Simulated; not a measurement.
Data:

Yb:
```yaml
crystal:
  lattice:
    - [-3.21033, 3.21033, 1.71777]
    - [3.21033, -3.21033, 1.71777]
    - [3.21033, 3.21033, -1.71777]
  atoms:
    - { symbol: Yb, position: [0.75000, 0.25000, 0.50000] }
    - { symbol: Yb, position: [0.00000, 0.00000, 0.00000] }
```

This is the PBE-relaxed structure.

Problem. All from PBE in a plane-wave PAW code, unless another level is named. Predict the bulk modulus (Birch–Murnaghan fit).

Solution. 14.5 GPa.

Problem. Predict the highest zone-centre frequency.

Solution. 3.03 THz.

Space group I4_1/amd (β-Sn type). The cell is a constructed one: a structure type filled with these elements; neither database checked (COD, Materials Project) lists it. It is not the phase usual at ambient conditions (space group No. 225). The cell was relaxed with PBE under the symmetry of its start; of distortions, only those at the zone centre were tested, and one mode there is weakly imaginary. The workflow began spin-polarised and lost its moments. The 4f shell is in the valence. No Hubbard U is applied. As this level gives no gap, phonon frequencies hold no LO–TO term and depend on the k-mesh and smearing (Fermi–Dirac, 0.1 eV here). Spin–orbit coupling is left out wherever it is not named.

Potentials: the later of the program's two PAW sets.
